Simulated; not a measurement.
Here is the system:

InGaN₂:
```cif
data_GaInN2
_chemical_formula_sum 'In1 Ga1 N2'
_space_group_name_H-M_alt 'P3m1'
_space_group_IT_number 156
_space_group_name_Hall 'P 3 -2"'
_cell_length_a 3.35931
_cell_length_b 3.35931
_cell_length_c 5.50462
_cell_angle_alpha 90.000
_cell_angle_beta 90.000
_cell_angle_gamma 120.000
loop_
_atom_site_label
_atom_site_type_symbol
_atom_site_symmetry_multiplicity
_atom_site_Wyckoff_symbol
_atom_site_fract_x
_atom_site_fract_y
_atom_site_fract_z
_atom_site_occupancy
In1 In 1 a 0.00000 0.00000 0.99763 1
Ga1 Ga 1 c 0.66667 0.33333 0.49549 1
N1 N 1 c 0.66667 0.33333 0.14619 1
N2 N 1 a 0.00000 0.00000 0.60230 1
```

This is the r²SCAN-relaxed structure.

Q: All from r²SCAN in a plane-wave PAW code, unless another level is named. Give the Bader charges.

A: In +1.56, Ga +1.62, N -1.59 e.

The first step of the workflow began from a Materials Project structure, measured or hypothetical; the Crystallography Open Database copy checked does not list it. Its standing as an ambient phase is unchecked. Symmetry was held in the r²SCAN relaxation; of distortions, only those at the zone centre were tested.

Potentials: the later of the program's two PAW sets.
